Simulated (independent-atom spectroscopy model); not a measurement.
Model calculation of the specular X-ray reflectivity by Parratt recursion with Névot-Croce roughness and Henke factors; no beam divergence or background; θ is the grazing angle of incidence, not 2θ. Photon energy 8047.8 eV (λ = 1.5406 Å).

**Question.** A film of Ag lies on Si (density 2.33 g/cm³, roughness 0.63 nm). What thickness, density and surface roughness give this curve?

| θ (°) | log₁₀ R |
| --- | --- |
| 0.1 | -0.02 |
| 0.15 | -0.03 |
| 0.2 | -0.05 |
| 0.25 | -0.12 |
| 0.3 | -0.19 |
| 0.35 | -0.28 |
| 0.4 | -0.39 |
| 0.45 | -0.53 |
| 0.5 | -0.69 |
| 0.55 | -0.89 |
| 0.6 | -1.11 |
| 0.65 | -1.38 |
| 0.7 | -1.70 |
| 0.75 | -2.08 |
| 0.8 | -2.56 |
| 0.85 | -3.17 |
| 0.9 | -3.40 |
| 0.95 | -3.09 |
| 1 | -2.88 |
| 1.05 | -2.78 |
| 1.1 | -2.75 |
| 1.15 | -2.78 |
| 1.2 | -2.85 |
| 1.25 | -2.96 |
| 1.3 | -3.10 |
| 1.35 | -3.29 |
| 1.4 | -3.53 |
| 1.45 | -3.82 |
| 1.5 | -4.18 |
| 1.55 | -4.59 |
| 1.6 | -4.81 |
| 1.65 | -4.66 |
| 1.7 | -4.48 |
| 1.75 | -4.36 |
| 1.8 | -4.30 |
| 1.85 | -4.30 |
| 1.9 | -4.34 |
| 1.95 | -4.42 |
| 2 | -4.53 |
| 2.05 | -4.68 |
| 2.1 | -4.86 |
| 2.15 | -5.09 |
| 2.2 | -5.35 |
| 2.25 | -5.65 |
| 2.3 | -5.92 |
| 2.35 | -6.05 |
| 2.4 | -6.01 |
| 2.45 | -5.92 |
| 2.5 | -5.86 |
| 2.55 | -5.84 |

**Answer.** The curve was made with thickness 5.78 nm, density 10.25 g/cm³ and roughness 0.55 nm. In a fit the fringe spacing fixes the thickness, the fringe contrast, and the critical angle where the film's is the higher one, the density, and the decay at high angle the roughness. Three successive clear minima on this grid, from 0.9° to 2.35°, give λ/(2Δsin θ) ≈ 6.1 nm without a refraction correction.
